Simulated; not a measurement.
Clean, relaxed (001) surface of Al3Ru2, space group I4/mmm (No. 139) (top face towards +c; atoms held fixed, by place in the list: 1, 2, 3, 4, 5):

```xyz
10
Lattice="3.1016 0.0000 0.0000 0.0000 3.1016 0.0000 0.0000 0.0000 29.7482" Properties=species:S:1:pos:R:3 pbc="T T T"
Al    1.5508    1.5508    8.5000
Ru    0.0000    0.0000    9.7623
Al    1.5508    1.5508   11.2842
Ru    0.0000    0.0000   12.8061
Al    1.5508    1.5508   14.0685
Al    0.0000    0.0000   15.6446
Ru    1.5508    1.5508   16.9266
Al    0.0000    0.0000   18.4225
Ru    1.5508    1.5508   19.9849
Al    0.0000    0.0000   21.1753
```

Level of theory: DFT PBE, scalar-relativistic, plane waves, PAW. Plane waves to 420 eV, a k mesh through Γ of 9×9×1 on the computed 10-atom cell and Gaussian smearing (0.10 eV); no spin polarisation. A dipole correction removes the field between periodic images along c.

CH is put at the top (Al) at (0.00, 0.00) site, one adsorbate per 9.6 Å², and relaxed. The adsorption energy is E(slab + adsorbate) − E(slab) − E(free adsorbate, spin-polarised where open-shell). Heights count from the highest slab atom after relaxation. Bonded neighbours lie within 1.25 times the sum of covalent radii (1.35 for H) and, on that scale, within 12 % of the closest. With the adsorbate the cell is lengthened along c to keep the vacuum.

(1) How strongly does it bind, and where does its anchoring atom end?

(2) How high does its anchoring atom sit over the highest slab atom, and what is the shortest contact with the surface?

(3) The clean face has a work function of 3.25 eV. How does the adsorbate change it?

(4) Does the adsorbate stay in one piece?

Each end is the local minimum or symmetric point that its start leads to.

For at least one of the starts the bottom face's work function also shifts by over 0.1 eV: the slab is too thin to screen the adsorbate, so the work functions aren't converged with thickness.

The adsorbed runs have no spin polarisation, so weakly bound open-shell ends lie too high.

## Answers

(1) -3.25 eV; at (0.00, 0.00), 1 bonded neighbour (Al).

(2) 1.90 Å; C–Al 1.91 Å.

(3) By +0.68 eV.

(4) Yes.

Wall times, where recorded: PBE cell relaxation (5 atoms), 54 s on 2 threads; PBE relaxation (5 runs, 2 to 12 atoms), 35 s to 4.6 min each on one thread. They ran on various AMD EPYC and Arm Neoverse processors (where recorded). Launch command of the longest: `dft run input.yaml --threads 1 --pin off --max-ram 2560MiB --backend cpu --events-out ev --progress --plain --runs-dir out`. The times give a sense of scale, and aren't a controlled comparison. Some hosts were shared, and the program was a development build.
